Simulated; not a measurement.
Ca3BiN (anti-perovskite, space group No. 221) is relaxed with PBEsol (plane waves, PAW). What lattice parameters of the conventional cell result?

a = 4.844 Å.

Is it a metal or does it have a gap at this level?

A gap of 0.31 eV, direct.

Space group Pm-3m (anti-perovskite). The workflow started from a Materials Project entry (that database holds measured and hypothetical structures alike); the Crystallography Open Database files this formula in space group No. 221, but the cells were not matched. Its standing as an ambient phase is unchecked. The cell was relaxed with PBEsol under the symmetry of its start; whether a distortion lowers the energy is not shown. Scalar-relativistic: spin–orbit coupling is off unless named, which matters more the heavier the elements.

Potentials: the later of the program's two PAW sets.
